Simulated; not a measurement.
Data:

F:
```yaml
crystal:
  lattice:
    - [2.54878, 1.69643, 0.00000]
    - [-2.54878, 1.69643, 0.00000]
    - [-0.06552, 0.00000, 6.58524]
  atoms:
    - { symbol: F, position: [0.59280, 0.09434, 0.40525] }
    - { symbol: F, position: [0.40720, 0.90566, 0.59475] }
    - { symbol: F, position: [0.09434, 0.59280, 0.09475] }
    - { symbol: F, position: [0.90566, 0.40720, 0.90525] }
```

This is the r²SCAN-relaxed structure.

Q: All from the unnamed program at the r²SCAN level (PAW), unless another level is named. Predict the band gap.

A: 3.97 eV (direct).

Q: Give the valence-band maximum.

A: at Γ.

Space group C2/c. The cell was relaxed with r²SCAN under the symmetry of its start. The substance is a gas or liquid at ambient conditions; this is its low-temperature solid. A crystal of weakly bound molecules computed without a dispersion correction: the cell and the soft elastic constants depend strongly on that.

Potentials: the later of the program's two PAW sets.
